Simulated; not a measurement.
## Computed properties of GaCo

GaCo:
```
CELL_PARAMETERS angstrom
      2.85005     0.00000     0.00000
      0.00000     2.85005     0.00000
      0.00000     0.00000     2.85005
ATOMIC_POSITIONS crystal
  Ga 0.50000 0.50000 0.50000
  Co 0.00000 0.00000 0.00000
```
The run is spin-polarised; directions of the spins, atom by atom: 0 ↑.

Space group Pm-3m (No. 221), CsCl type; conventional cell a = 2.8500 Å, b = 2.8500 Å, c = 2.8500 Å, α = 90.00°, β = 90.00°, γ = 90.00°.

Method: r²SCAN in a plane-wave PAW code. Geometry: relaxed at this level of theory. Other levels are named where they apply.

### Cell and energy

Volume per atom: 11.58 Å³
Density: 9.23 g/cm³
Formation energy from the elements (no fitted shifts): -16 kJ/mol of atoms

### Electronic structure

* **Electronic character**: metallic (no gap)
* **Density of states at the Fermi level**: 0.52 states/eV per atom (mean over ±0.08 eV)

### Magnetism

- Magnetic order: ferromagnetic
- Net moment: 0.18 μB per atom

The r²SCAN relaxation kept the symmetry of its start. Magnetic state: ferromagnetic, the only order run, not a proven ground state. The cell computed holds one magnetic atom, so no antiferromagnetic order was within reach. Other orbital occupations within this spin state were not tried. For itinerant 3d metals, meta-GGAs of the SCAN family and hybrids are commonly reported to give too large moments. Point labels and valley counts follow the cell and symmetry of the run, lower than the named group. The references are the lowest solids computed at this level, not always the standard phases. Scalar-relativistic: spin–orbit coupling is off unless named, which matters more the heavier the elements.

Potentials: the earlier of the program's two PAW sets.
